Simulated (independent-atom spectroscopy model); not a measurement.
**MnI₂O₆: X-ray fluorescence**

Material: MnI₂O₆, density 4.927 g/cm³ (from a DFT-relaxed cell). Calculated with the Sherman equation for a thick sample under monochromatic light: primary fluorescence only, ideal detector. Only a fixed set of main lines is modelled (Kα, Kβ; from Sc Lℓ, Lη, Lα, Lβ1-4,6,15, Lγ1-3; from Gd Mα and Mβ, which are rough), and Siegbahn partners within 80 eV are merged at their weighted mean. Lines under 1 keV or 0.3 % are left out.

Conditions: 30 keV photons, incidence 45°, take-off 45° from the surface.

```
energy (keV)  assignment  relative intensity  depth (μm)
       3.485        I Lℓ                 2.1         3.6
       3.780        I Lη                 1.2         4.4
       3.936     I Lα1,2                76.6         4.8
       4.221       I Lβ1                54.9         5.8
       4.292     I Lβ3,4                53.8         6.0
       4.371       I Lβ6                0.81         6.3
       4.508    I Lβ2,15                15.1         6.8
       4.803       I Lγ1                 4.2         3.1
       5.065     I Lγ2,3                 5.1         2.6
       5.895    Mn Kα1,2               100.0         3.4
       6.490    Mn Kβ1,3                17.1         4.3
```

The depth is the 1/e sampling depth of each line in this geometry.

No peak is listed for O: its lines are not excited, lie outside the range or fall under the cut.
